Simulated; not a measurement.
Crystals of one structure type (Cu3Au type) and one family of elements, relaxed and computed with LDA in a plane-wave PAW code.

| crystal | V (Å³/atom) | highest Γ mode, no LO–TO term (cm⁻¹) |
|---|---|---|
| TiRh3 | 13.40 | 232 |
| HfRh3 | 14.43 | 216 |
| ZrRh3 | 14.56 | ? |
| ZrIr3 | 14.95 | 215 |

### Question
Fit a straight line to ln ω against ln V and predict the withheld value.

### Answer
Least squares on the 3 shown rows: ln ω = -0.74 × ln V + (7.363), with a scatter of 1 %. For ZrRh3 this gives 217. The run itself gave 222. A line through three rows has only one degree of freedom left, so its scatter understates the uncertainty of a prediction, and this miss doesn't single out ZrRh3. The line also leaves out the atomic masses, which differ from row to row and affect the frequencies too.

Standing as an ambient phase not checked: TiRh3, Cu3Au type; HfRh3, Cu3Au type; ZrRh3, Cu3Au type; ZrIr3, Cu3Au type. All cells were relaxed under the symmetry of their starts (and spin orders); stability against distortions was not tested throughout. Rows with no word on spin ran without spin polarisation. Spin–orbit coupling is left out wherever it is not named.

Potentials: the later of the program's two PAW sets.
